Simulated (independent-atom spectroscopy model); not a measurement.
## X-ray reflectivity of CaF₂ / MgO

Model calculation of the specular X-ray reflectivity by Parratt recursion with Névot-Croce roughness and Henke factors; no beam divergence or background; θ is the grazing angle of incidence, not 2θ. Photon energy 6930.3 eV; layers from the top.

```
layer  density (g/cm³)  thickness (nm)  roughness of its top (nm)
 CaF₂             2.93            1.91                       0.64
  MgO             3.58       substrate                       0.16
```

(θ (°), log₁₀ R): (0.100, -0.01), (0.150, -0.01), (0.200, -0.02), (0.250, -0.03), (0.300, -0.05), (0.350, -0.80), (0.400, -1.29), (0.450, -1.63), (0.500, -1.91), (0.550, -2.16), (0.600, -2.38), (0.650, -2.59), (0.700, -2.78), (0.750, -2.97), (0.800, -3.14), (0.850, -3.32), (0.900, -3.48), (0.950, -3.65), (1.000, -3.81), (1.050, -3.98), (1.100, -4.13), (1.150, -4.29), (1.200, -4.44), (1.250, -4.58), (1.300, -4.71), (1.350, -4.83), (1.400, -4.93), (1.450, -5.01), (1.500, -5.08), (1.550, -5.13), (1.600, -5.17), (1.650, -5.20), (1.700, -5.22), (1.750, -5.25), (1.800, -5.27), (1.850, -5.30), (1.900, -5.32), (1.950, -5.35), (2.000, -5.38), (2.050, -5.41)

The reflectivity stays below one half from 0.35° on. Away from its ends the grid shows no minima deeper than 0.02 in log₁₀ R, and log₁₀ R is -5.4 at 2.05°.
